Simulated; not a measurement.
GaSiSnN:
```cif
data_Ga3N3Si3Sn3
_chemical_formula_sum 'Ga3 N3 Sn3 Si3'
_space_group_name_H-M_alt 'R3m :H'
_space_group_IT_number 160
_space_group_name_Hall 'R 3 -2"'
_cell_length_a 3.76570
_cell_length_b 3.76570
_cell_length_c 18.43116
_cell_angle_alpha 90.000
_cell_angle_beta 90.000
_cell_angle_gamma 120.000
loop_
_atom_site_label
_atom_site_type_symbol
_atom_site_symmetry_multiplicity
_atom_site_Wyckoff_symbol
_atom_site_fract_x
_atom_site_fract_y
_atom_site_fract_z
_atom_site_occupancy
Ga1 Ga 3 a 0.00000 0.00000 0.98925 1
N1 N 3 a 0.00000 0.00000 0.88050 1
Sn1 Sn 3 a 0.00000 0.00000 0.51026 1
Si1 Si 3 a 0.00000 0.00000 0.36996 1
```
(The calculation used a cell of 4 atoms; values per cell refer to that cell.)

Relaxed at zero pressure with the unnamed program at the r²SCAN level (PAW).

**Question.** The volume is lowered by 3 % and shape and atoms relax at that volume. What pressure results, and how do the axes share the change?

**Answer.** 2.8 GPa; a -1.0 %, b -1.0 %, c -0.9 %; the energy rises by 5 meV/atom.

**Question.** Give the new structure.

**Answer.** 
Space group R3m, hexagonal axes (No. 160); a = 3.7262 Å, b = 3.7262 Å, c = 18.2592 Å, α = 90.00°, β = 90.00°, γ = 120.00°

```tsv
atom	site	symmetry	x	y	z
Ga	3a	3m	0.0000	0.0000	0.9893
N	3a	3m	0.0000	0.0000	0.8802
Sn	3a	3m	0.0000	0.0000	0.5102
Si	3a	3m	0.0000	0.0000	0.3703
```

The phase is kept; no other phase was compared at this pressure.

The start of the workflow was typed in or built on a structure type; neither database checked (COD, Materials Project) lists it. Whether it is the stable phase at ambient conditions was not checked. The cell was relaxed with r²SCAN under the symmetry of its start; whether a distortion lowers the energy is not shown. Its formation energy is positive at this level, so the cell may be metastable or incomplete. Scalar-relativistic: spin–orbit coupling is off unless named, which matters more the heavier the elements.

Potentials: the earlier of the program's two PAW sets. The files were generated under PBE; for other functionals the program regenerates the frozen cores, and for LDA and PBEsol the local potential too.
